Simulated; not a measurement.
Data:

SnSe:
```
CELL_PARAMETERS angstrom
      0.00000     3.33232     3.33232
      3.33232     0.00000     3.33232
      3.33232     3.33232     0.00000
ATOMIC_POSITIONS crystal
  Se 0.25000 0.25000 0.25000
  Sn 0.00000 0.00000 0.00000
```

This is the PBEsol-relaxed structure.

**Question.** All from plane-wave PAW PBEsol, unless another level is named. Predict the electronic character.

**Answer.** metallic (no gap).

**Question.** Predict the density of states at the Fermi level.

**Answer.** 0.18 states/eV per atom (mean over ±0.08 eV).

**Question.** And the formation energy from the elements (no fitted shifts)?

**Answer.** -0.10 eV/atom.

**Question.** Next, the gap with spin–orbit coupling?

**Answer.** none (metallic).

Space group F-43m (zinc blende). The start of the workflow was typed in or built on a structure type; neither database checked (COD, Materials Project) lists it. It is not the phase usual at ambient conditions (space group No. 62). The cell was relaxed with PBEsol under the symmetry of its start. At this level the phase is mechanically unstable. The references are the lowest solids computed at this level, not always the standard phases. Scalar-relativistic: spin–orbit coupling is off unless named, which matters more the heavier the elements.

Potentials: the earlier of the program's two PAW sets. The files were generated under PBE; for other functionals the program regenerates the frozen cores, and for LDA and PBEsol the local potential too.
